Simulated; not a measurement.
Given:

Mg3SnO:
```cif
data_Mg3OSn
_chemical_formula_sum 'Sn1 O1 Mg3'
_space_group_name_H-M_alt 'P 1'
_space_group_IT_number 1
_cell_length_a 4.34816
_cell_length_b 4.34816
_cell_length_c 4.34816
_cell_angle_alpha 90.000
_cell_angle_beta 90.000
_cell_angle_gamma 90.000
loop_
_space_group_symop_operation_xyz
  'x, y, z'
loop_
_atom_site_label
_atom_site_type_symbol
_atom_site_fract_x
_atom_site_fract_y
_atom_site_fract_z
_atom_site_occupancy
Sn1 Sn 0.00000 0.00000 0.00000 1
O1 O 0.50000 0.50000 0.50000 1
Mg1 Mg 0.50000 0.50000 0.00000 1
Mg2 Mg 0.50000 0.00000 0.50000 1
Mg3 Mg 0.00000 0.50000 0.50000 1
```

This is the PBEsol-relaxed structure.

All from plane-wave PAW PBEsol, unless another level is named. Give the electronic character.

metallic (no gap).

Give the formation energy from the elements (no fitted shifts).

-103 kJ/mol of atoms.

What about the density of states at the Fermi level?

0.10 states/eV per atom (mean over ±0.08 eV).

Predict the gap with spin–orbit coupling.

none (metallic).

Space group Pm-3m (anti-perovskite). The start of the workflow was typed in or built on a structure type; neither database checked (COD, Materials Project) lists it. Its standing as an ambient phase is unchecked. The PBEsol relaxation kept the symmetry of its start; of distortions, only those at the zone centre were tested. The references are the lowest solids computed at this level, not always the standard phases (solids in place of the gases). Scalar-relativistic: spin–orbit coupling is off unless named, which matters more the heavier the elements.

Potentials: the earlier of the program's two PAW sets. The files were generated under PBE; for other functionals the program regenerates the frozen cores, and for LDA and PBEsol the local potential too.
